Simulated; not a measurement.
## KAcS₂ (NaFeO2-type structure)

Computed with an electronic-structure code (plane waves, PAW, 600 eV cutoff): PBEsol, scalar-relativistic, no spin polarisation, 6×6×6 k-mesh. The datasets are the program's generated set soft_2.

```
CELL_PARAMETERS angstrom
2.19023 1.26453 7.27311
-2.19023 1.26453 7.27311
0.00000 -2.52906 7.27311
ATOMIC_POSITIONS crystal
K 0.50000 0.50000 0.50000
Ac 0.00000 0.00000 0.00000
S 0.26149 0.26149 0.26149
S 0.73851 0.73851 0.73851
```

The structure was built from a prototype; whether the compound forms in it isn't claimed.

Masses typed (u): Ac 227.0.

**Question.** What is the high-frequency dielectric tensor ε∞ (density-functional perturbation theory, local fields included)?

**Answer.** 
```
4.94 0.00 0.00
0.00 4.94 0.00
0.00 0.00 3.84
```

**Question.** Where do the optical modes lie for q → 0 along (0.00, 0.00, 1.00), with the long-range field?

**Answer.** 87 (×2), 154, 162 (×2), 191 (×2), 228, 254 cm⁻¹.

The principal values of ε∞, 3.84, 4.94, give refractive indices of 1.96, 2.22 below the gap, so the crystal is birefringent.

The mean Born charge of Ac is 3.60 against a formal +3. It exceeds the formal charge because moving the ion changes its mixing with the anions' p states, and electrons flow along the bond.

Semilocal functionals make the gap too small and so ε∞ somewhat too large. Spin–orbit coupling, which matters for such heavy elements, is left out.

The PBEsol phonon run behind this took 13 min on 4 threads (processor not recorded). The program was a development build.
